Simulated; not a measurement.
Gd:
```cif
data_Gd2
_chemical_formula_sum 'Gd2'
_space_group_name_H-M_alt 'P 1'
_space_group_IT_number 1
_cell_length_a 3.53967
_cell_length_b 3.53967
_cell_length_c 5.64493
_cell_angle_alpha 90.000
_cell_angle_beta 90.000
_cell_angle_gamma 120.000
loop_
_space_group_symop_operation_xyz
  'x, y, z'
loop_
_atom_site_label
_atom_site_type_symbol
_atom_site_fract_x
_atom_site_fract_y
_atom_site_fract_z
_atom_site_occupancy
Gd1 Gd 0.33333 0.66667 0.50000 1
Gd2 Gd 0.66667 0.33333 0.00000 1
```
Starting moments (μB, in the order of the atoms Gd Gd): 7.4 -7.4.

Relaxed with PBEsol.

### Question
Which orbitals make up the states near the Fermi level in PBEsol in a plane-wave PAW code?

### Answer
Within 0.5 eV of the Fermi level: Gd 5d 64 %, Gd 4f 28 %. Projections are on Löwdin-orthogonalised atomic valence shells; empty p or d shells of many metals are not among them.

### Question
Tabulate the density of states.

### Answer
States/eV per cell of 2 atoms, in 0.25 eV bins, energy from the Fermi level.

```
E (eV)  total  Gd 4f  Gd 5d  Gd 6s
------  -----  -----  -----  -----
-4.85    0.00   0.00   0.00   0.00
-4.60    2.85   2.78   0.01   0.05
-4.35   53.31  53.08   0.08   0.12
-4.10    0.18   0.01   0.00   0.15
-3.85    0.22   0.00   0.01   0.19
-3.60    0.27   0.00   0.02   0.23
-3.35    0.34   0.00   0.04   0.28
-3.10    0.38   0.00   0.06   0.30
-2.85    0.43   0.00   0.08   0.32
-2.60    0.54   0.00   0.14   0.37
-2.35    0.76   0.00   0.27   0.44
-2.10    1.68   0.01   1.02   0.59
-1.85    1.65   0.01   1.09   0.49
-1.60    1.85   0.02   1.33   0.44
-1.35    2.26   0.03   1.78   0.38
-1.10    2.72   0.06   2.30   0.29
-0.85    2.37   0.07   2.06   0.18
-0.60    1.88   0.07   1.61   0.14
-0.35    4.04   0.39   3.34   0.20
-0.10    2.38   0.35   1.86   0.09
0.15     4.12   1.08   2.67   0.19
0.40     4.75   2.52   1.89   0.19
0.65    27.34  24.85   2.06   0.15
0.90    25.54  22.80   2.41   0.14
1.15     2.50   1.05   1.31   0.06
1.40     3.83   0.86   2.67   0.16
1.65     3.62   0.51   2.77   0.16
1.90     3.77   0.36   2.98   0.19
2.15     3.93   0.24   3.19   0.24
2.40     4.11   0.17   3.45   0.24
2.65     2.75   0.09   2.35   0.11
2.90     2.56   0.08   2.29   0.06
3.15     1.25   0.03   1.12   0.03
3.40     1.18   0.03   1.10   0.02
3.65     1.34   0.03   1.24   0.02
3.90     1.38   0.02   1.29   0.02
4.15     1.36   0.02   1.27   0.03
4.40     1.41   0.02   1.31   0.04
4.65     1.50   0.02   1.37   0.06
```

Space group P6_3/mmc (hcp (Mg type)). The cell was relaxed with PBEsol under the symmetry of its start, as lowered by the spin order. Magnetic state: antiferromagnetic, chosen from 5 collinear starts compared on coarse meshes (ties went to the first, and starts can fall back to one state), not a proven ground state. Textbook magnetic order: ferromagnetic. Caveat: open 4f shells can settle in a state that is not the lowest. No Hubbard U is applied. Scalar-relativistic: spin–orbit coupling is off unless named, which matters more the heavier the elements.

Potentials: the later of the program's two PAW sets.
